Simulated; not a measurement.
A run. Input:

Input:
```yaml
crystal:
  lattice:
    - [-3.1530142557, 3.1530142557, 2.7177595382]
    - [3.1530142557, -3.1530142557, 2.7177595382]
    - [3.1530142557, 3.1530142557, -2.7177595382]
  atoms:
    - { symbol: Sn, position: [0.6667193944, 0.1667193944, 0.8334387889] }
    - { symbol: Sn, position: [0.1667193944, 0.3332806056, 0.5] }
    - { symbol: Sn, position: [0.3332806056, 0.8332806056, 0.1665612111] }
    - { symbol: Sn, position: [0.8332806056, 0.6667193944, 0.5] }
    - { symbol: Co, position: [0.25, 0.25, 0.0] }
    - { symbol: Co, position: [0.75, 0.75, 0.0] }
kpoints:
  mp_grid: { grid: [10, 10, 10] }
  band_path:
    path:
      - [[0.0, 0.0, 0.0], [0.0, 0.0, 0.5], [-0.5, 0.5, 0.5], [0.0, 0.0, 0.0], [0.4357420341, 0.4357420341, -0.4357420341]]  # Γ-X-M-Γ-Z
      - [[-0.4357420341, 0.5642579659, 0.4357420341], [-0.5, 0.5, 0.5]]  # Z_0-M
      - [[0.0, 0.0, 0.5], [0.25, 0.25, 0.25], [0.0, 0.5, 0.0], [0.0, 0.0, 0.0]]  # X-P-N-Γ
    npoints: 14
hamiltonian:
  xc: r2scan
  pseudopotentials: { kind: paw }
scf:
  n_extra_bands: 12
  convergence: { dr2_threshold: 0.0000000001 }
  occupations: { method: gaussian, width: 0.1 }
checkpoint: { write: metal.run }
output:
  forces: true
  stress: true
  eigenvalues: true
  cutoff_correction: 700 eV
  dos:
    e_range: [-15.0, 12.0]
    de: 0.05
    nscf_kmesh: { grid: [15, 15, 15] }
    projected: { site_lists: { cell: [Co, Sn] } }
```

Output (shortened):

```
Pseudopotential: Sn, paw, valence charge 14
Pseudopotential: Co, paw, valence charge 17
Functional definition: r2SCAN
Crystal: 6 atoms, lattice volume = 108.074 Å³
Basis set: ecut = 500 eV, 2757 PW (Γ), exchange–correlation on 160×160×160 points (64 copies of the dense FFT grid, shifted against one another)
Bands: 57, of which v1, the nominal top of the filled ones, is band 45 counted from 1 (44 counted from 0)
Symmetry: 16 space group operations
Space group: I4/mcm (ITA 140), of the structure as read, at distance tolerance 4.8e-5 Å
k-points: 102 of 1000
SCF iter   1: F=—  HF=-34416.873949 eV  |F-HF|=—  |Δ(HF+E_count)|=         —  Δρ=3.08e-2  dr2=9.11e-1  dr2_τ=8.81e-2  ethr=1.77e-3  ⟨swp⟩=6.2  Hψ=22900  notcnv=0  defer=116
preconditioner: auto → Kerker (q_TF=auto, 2.646 Å⁻¹)
SCF iter   2: F=—  HF=-34417.100747 eV  |F-HF|=—  |Δ(HF+E_count)|=   2.27e-1  Δρ=4.62e-2  dr2=1.60e0  dr2_τ=8.77e-3  ethr=1.01e-3  ⟨swp⟩=2.5  Hψ=8706  notcnv=0  defer=461
SCF iter   3: F=—  HF=-34416.975542 eV  |F-HF|=—  |Δ(HF+E_count)|=   1.25e-1  Δρ=1.15e-2  dr2=7.63e-2  dr2_τ=1.46e-2  ethr=1.01e-3  ⟨swp⟩=2.0  Hψ=6889  notcnv=0  defer=461
SCF iter   4: F=—  HF=-34416.967028 eV  |F-HF|=—  |Δ(HF+E_count)|=   8.51e-3  Δρ=5.08e-3  dr2=1.82e-2  dr2_τ=1.60e-4  ethr=8.47e-5  ⟨swp⟩=2.0  Hψ=8523  notcnv=0  defer=455
SCF iter   5: F=—  HF=-34416.967130 eV  |F-HF|=—  |Δ(HF+E_count)|=   1.03e-4  Δρ=8.92e-4  dr2=5.48e-4  dr2_τ=8.70e-5  ethr=2.02e-5  ⟨swp⟩=2.0  Hψ=6291  notcnv=0  defer=455
SCF iter   6: F=—  HF=-34416.967385 eV  |F-HF|=—  |Δ(HF+E_count)|=   2.55e-4  Δρ=8.16e-4  dr2=6.34e-4  dr2_τ=5.58e-6  ethr=6.09e-7  ⟨swp⟩=2.0  Hψ=9949  notcnv=0  defer=455
SCF iter   7: F=—  HF=-34416.967468 eV  |F-HF|=—  |Δ(HF+E_count)|=   8.24e-5  Δρ=5.05e-4  dr2=2.44e-4  dr2_τ=2.34e-6  ethr=6.09e-7  ⟨swp⟩=1.1  Hψ=5362  notcnv=0  defer=455
SCF iter   8: F=—  HF=-34416.967482 eV  |F-HF|=—  |Δ(HF+E_count)|=   1.44e-5  Δρ=1.23e-4  dr2=1.13e-5  dr2_τ=1.82e-7  ethr=2.71e-7  ⟨swp⟩=2.1  Hψ=6206  notcnv=0  defer=455
SCF iter  14: F=-34416.967480 eV  HF=-34416.967480 eV  |F-HF|=2.18e-11  |Δ(HF+E_count)|=  5.09e-11  Δρ=1.22e-7  dr2=1.23e-11  dr2_τ=2.54e-13  ethr=1.00e-12  ⟨swp⟩=11.3  Hψ=26076  notcnv=0
SCF 1 converged in 14 iterations: F = -34416.967480 eV  dr2 = 1.23e-11
NSCF: frozen V_eff on 115 k-points
NSCF: frozen V_eff on 288 k-points
SCF converged after 14 iterations
Free energy (F): -34416.967480 eV
Harris-Foulkes:  -34416.967480 eV  (|F-HF|=2.18e-11)
Internal energy: -34416.954852 eV  (E = F + TS)
E sigma→0 (E₀):  -34416.961166 eV
Entropy (-TS):   -0.012628 eV (-2.105 meV/atom)
Estimated correction to a cutoff of 700 eV: -0.004514 eV
Fermi energy:    15.201111 eV
--- Per-component energies (eV) ---
  E_band       = -754.087715
  E_kinetic    = 1665.302190
  E_local      = -9847.720573  (includes V_loc(G=0)·N_el)
  E_nonlocal   = 796.497951
  E_hartree    = 4977.719632
  E_xc         = -1813.892758
  E_vxc        = -878.888059  (∫ρ·V_xc dr)
  E_paw        = -19702.457219  (= ΣΔE_a)
  E_vpaw       = -2500.728949  (= ΣTr[D̂ρ^β])
  E_aug_tail   = 0.000069  (compensation charges beyond the density's cutoff)
  E_vtau       = 56.010080  (kinetic-family band-sum trace: ∫τ·v_τ [+ j·A + Jᵃ·Aᵃ] dr)
  E_ewald      = -10494.755012
  E_core_change = 2.350867  (= ΣΔE_core)
  E_smearing   = -0.012628  (= −TS)
  E_closure    = 0.000000  (closes the sum)
  Σ components = -34416.967480   (vs F -34416.967480, Δ=0.00e0)
  [band-id]    e_kinetic+e_local+e_nonlocal+2·e_hartree+e_vxc+e_vpaw+e_augmentation_tail+e_vtau = -754.088027   (vs E_band -754.087715, Δ=-3.12e-4)
--- Forces (eV/Å), atoms counted from 1 ---
  atom   1  Sn     0.00003179     0.00003179     0.00000000
  atom   2  Sn    -0.00003179     0.00003179     0.00000000
  atom   3  Sn    -0.00003179    -0.00003179     0.00000000
  atom   4  Sn     0.00003179    -0.00003179     0.00000000
  atom   5  Co     0.00000000     0.00000000     0.00000000
  atom   6  Co     0.00000000     0.00000000     0.00000000
  max |Σ_I F_I| component: 1.04e-17 eV/Å
--- Stress (GPa, compression-positive) ---
        0.001561       0.000000       0.000000
        0.000000       0.001561       0.000000
        0.000000       0.000000       0.002541
  P = ⅓ Tr σ = 0.0019 GPa (0.019 kbar)
--- Band table (eV; the first three rows and the last of 102) ---
  k-point 0: bands = ["-82.7375", "-82.7317", "-44.6515", "-44.6104", "-44.6104", "-44.6035", "-44.6035", "-44.5799", "-7.1927", "-7.1630", "-7.1384", "-7.1321", "-7.1309", "-7.1309", "-7.1021", "-7.1021", "-7.1012", "-7.0465", "-7.0299", "-6.9732", …
  k-point 1: bands = ["-82.7375", "-82.7317", "-44.6515", "-44.6104", "-44.6104", "-44.6035", "-44.6035", "-44.5799", "-7.1966", "-7.1602", "-7.1590", "-7.1480", "-7.1275", "-7.1256", "-7.1024", "-7.0867", "-7.0805", "-7.0448", "-7.0307", "-6.9884", …
  k-point 2: bands = ["-82.7375", "-82.7317", "-44.6515", "-44.6105", "-44.6104", "-44.6035", "-44.6035", "-44.5799", "-7.2121", "-7.1705", "-7.1696", "-7.1475", "-7.1244", "-7.1209", "-7.1030", "-7.0755", "-7.0654", "-7.0294", "-7.0221", "-7.0085", …
  k-point 101: bands = ["-82.7375", "-82.7317", "-44.6516", "-44.6106", "-44.6106", "-44.6035", "-44.6035", "-44.5799", "-7.2252", "-7.2149", "-7.2060", "-7.1594", "-7.0946", "-7.0946", "-7.0834", "-7.0834", "-7.0417", "-7.0417", "-7.0385", "-6.9975", …
```

Cost: around 6 core-minutes (rough) on shared cores.

The workflow started from an entry of the Crystallography Open Database (COD). Whether it is the stable phase at ambient conditions was not checked. The r²SCAN relaxation kept the symmetry of its start; whether a distortion lowers the energy is not shown. No spin polarisation was allowed. Spin–orbit coupling is left out wherever it is not named.

Potentials: the later of the program's two PAW sets.

The program is a plane-wave DFT code.
